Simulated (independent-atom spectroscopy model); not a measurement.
X-ray reflectivity of WS₂ / LiF / GaN

Calculated: specular X-ray reflectivity by Parratt recursion with Névot-Croce roughness and Henke factors; no beam divergence or background; θ is the grazing angle of incidence, not 2θ. Photon energy 6930.3 eV; layers from the top.

```
layer  density (g/cm³)  thickness (nm)  roughness of its top (nm)
  WS₂             6.89               2                       0.39
  LiF             2.53            7.53                       0.34
  GaN             6.15       substrate                       0.23
```

(θ (°), log₁₀ R): (0.100, -0.02), (0.150, -0.03), (0.200, -0.04), (0.250, -0.06), (0.300, -0.09), (0.350, -0.16), (0.400, -0.62), (0.450, -0.98), (0.500, -1.07), (0.550, -1.21), (0.600, -1.39), (0.650, -1.64), (0.700, -1.97), (0.750, -2.37), (0.800, -2.70), (0.850, -2.66), (0.900, -2.46), (0.950, -2.33), (1.000, -2.27), (1.050, -2.28), (1.100, -2.35), (1.150, -2.47), (1.200, -2.64), (1.250, -2.87), (1.300, -3.14), (1.350, -3.40), (1.400, -3.48), (1.450, -3.38), (1.500, -3.26), (1.550, -3.18), (1.600, -3.17), (1.650, -3.21), (1.700, -3.30), (1.750, -3.46), (1.800, -3.68), (1.850, -4.00), (1.900, -4.44), (1.950, -4.84), (2.000, -4.69), (2.050, -4.40)

The reflectivity stays below one half from 0.4° on. Away from its ends the grid shows 3 minima deeper than 0.02 in log₁₀ R, and log₁₀ R is -4.4 at 2.05°.
